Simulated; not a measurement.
Cell and atoms are relaxed with the symmetry kept. Start:

```cif
data_structure
_symmetry_space_group_name_H-M 'I4/mmm'
_symmetry_Int_Tables_number 139
_cell_length_a 3.9625
_cell_length_b 3.9625
_cell_length_c 11.6263
_cell_angle_alpha 90.000
_cell_angle_beta 90.000
_cell_angle_gamma 90.000
_cell_volume 182.55
loop_
_atom_site_label
_atom_site_type_symbol
_atom_site_symmetry_multiplicity
_atom_site_Wyckoff_symbol
_atom_site_fract_x
_atom_site_fract_y
_atom_site_fract_z
_atom_site_occupancy
Sr1 Sr 2 a 0.00000 0.00000 0.00000 1
Fe1 Fe 4 d 0.00000 0.50000 0.25000 1
As1 As 4 e 0.00000 0.00000 0.35282 1
```

Level of theory: DFT PBE+D3(BJ), scalar-relativistic, plane waves, PAW.

Plane waves to 420 eV, a k mesh through Γ of 10×10×10 on the computed 5-atom cell and Gaussian smearing (0.10 eV); no spin polarisation.

Q: What does it relax to?

A: The volume drops by 0.87 Å³/atom to 17.39 Å³/atom, and the energy falls by 9.4 meV/atom. Final structure:
```cif
data_structure
_symmetry_space_group_name_H-M 'I4/mmm'
_symmetry_Int_Tables_number 139
_cell_length_a 3.9379
_cell_length_b 3.9379
_cell_length_c 11.2129
_cell_angle_alpha 90.000
_cell_angle_beta 90.000
_cell_angle_gamma 90.000
_cell_volume 173.88
loop_
_atom_site_label
_atom_site_type_symbol
_atom_site_symmetry_multiplicity
_atom_site_Wyckoff_symbol
_atom_site_fract_x
_atom_site_fract_y
_atom_site_fract_z
_atom_site_occupancy
Sr1 Sr 2 a 0.00000 0.00000 0.00000 1
Fe1 Fe 4 d 0.00000 0.50000 0.25000 1
As1 As 4 e 0.00000 0.00000 0.35559 1
```

Course of the relaxation (steps run on the plane waves of an earlier cell, and the basis is chosen afresh near the end, so energy and pressure can step there; trial steps that raised the energy were taken back; energies are free energies):

| step | E − E_final (meV/atom) | largest force component (eV/Å) | P (GPa) | V (Å³/atom) |
| --- | --- | --- | --- | --- |
| 1 | 9.4 | 0.014 | -3.49 | 18.26 |
| 2 | 1.9 | 0.310 | 0.27 | 17.25 |
| 3 | 0.1 | 0.044 | -0.12 | 17.45 |
| 4 | 0.0 | 0.007 | -0.01 | 17.43 |
| 5 | -0.2 | 0.009 | 0.03 | 17.39 |
| 6 | -0.2 | 0.001 | 0.00 | 17.39 |
| 7 | 0.0 | 0.001 | 0.00 | 17.39 |

Spin polarisation was left out, and a magnetic state may lie lower.

A run of the PBE+D3(BJ) cell relaxation behind this (5 atoms in its input) took 76 s of wall time on one thread of AMD EPYC 9R45 (Zen 5), with a peak memory of 0.84 GiB. Command: `dft run input.yaml --threads 1 --pin off --max-ram 2560MiB --backend cpu --events-out ev --progress --plain --runs-dir out`. The host was shared, and the program was a development build.
